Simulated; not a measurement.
BaH₂: H removal

Computed with DFT PBE, scalar-relativistic, plane waves, PAW.

Cutoff 420 eV; k points 4×6×4 on the computed 12-atom cell (Γ-centred); Gaussian smearing, width 0.02 eV; no spin polarisation for the host; each changed cell takes a mesh and smearing chosen by its own gap and starts from the host's moments or customary ones, or runs without spin. Cells and atoms are relaxed to the nearest stationary point that keeps the symmetry of their start (forces under 0.02 to 0.04 eV/Å, stress under 0.1 to 0.2 GPa); energies are at zero smearing, without zero-point or thermal terms.

Relaxed BaH₂ (gap on the mesh 2.89 eV):

```
Ba H
1.0
     6.81913    0.00000    0.00000
     0.00000    4.15544    0.00000
     0.00000    0.00000    7.84387
Ba H
4 8
Direct
  0.26098 0.25000 0.88762
  0.23902 0.75000 0.38762
  0.76098 0.25000 0.61238
  0.73902 0.75000 0.11238
  0.02813 0.25000 0.18065
  0.47187 0.75000 0.68065
  0.52813 0.25000 0.31935
  0.97187 0.75000 0.81935
  0.64494 0.25000 0.92837
  0.85506 0.75000 0.42837
  0.14494 0.25000 0.57163
  0.35506 0.75000 0.07163
```

Cases, by atom numbers of the cell above: (1) atoms 5, 6, 7, 8, 9, 10, 11, 12 removed; (2) atoms 5, 6, 7, 8 removed; (3) atoms 9, 10, 11, 12 removed; (4) atom 8 removed; (5) atoms 5, 6, 7, 8, 9, 11, 12 removed.

The table gives for each case the energy to move one H into half an H2 molecule and the change of the cell.

```json
{"case": "1", "formula": "Ba", "energy per H (eV)": "0.77", "ΔV (%)": "+14.8", "principal strains (%)": "+8.0 +7.4 -1.0", "space group": "Pnma"}
{"case": "2", "formula": "BaH", "energy per H (eV)": "0.85", "ΔV (%)": "+13.4", "principal strains (%)": "+14.1 +5.8 -6.0", "space group": "Pnma"}
{"case": "3", "formula": "BaH", "energy per H (eV)": "0.98", "ΔV (%)": "-2.2", "principal strains (%)": "+3.3 +1.2 -6.5", "space group": "Pnma"}
{"case": "4", "formula": "Ba4H7", "energy per H (eV)": "1.07", "ΔV (%)": "+1.8", "principal strains (%)": "+2.1 +0.6 -0.9", "space group": "Pm"}
{"case": "5", "formula": "Ba4H", "energy per H (eV)": "0.78", "ΔV (%)": "+15.0", "principal strains (%)": "+12.4 +9.2 -6.3", "space group": "Pm"}
```

Step by step, from the lower of at most two arrangements at each filling: 1.00 → 0.88 costs 1.07 eV per H; 0.88 → 0.50 costs 0.77 eV per H; 0.50 → 0.12 costs 0.69 eV per H; 0.12 → 0.00 costs 0.72 eV per H. Where a step costs less than the one before it, this arrangement lies above the line between its neighbours; others weren't tried.

Emptied cells are the nearest stationary points that keep their symmetry and need not be the stable phases of those compositions.

Spin-orbit coupling is left out. In Ba4H a bond of the host changes by more than 0.6 Å or the volume by a third: the framework has rearranged or swollen or shrunk strongly, and the figure may no longer describe a topotactic step.

Cost: 6 runs of about 4.3 core-minutes in all, on Intel Xeon 6975P-C (Granite Rapids) (shared hosts).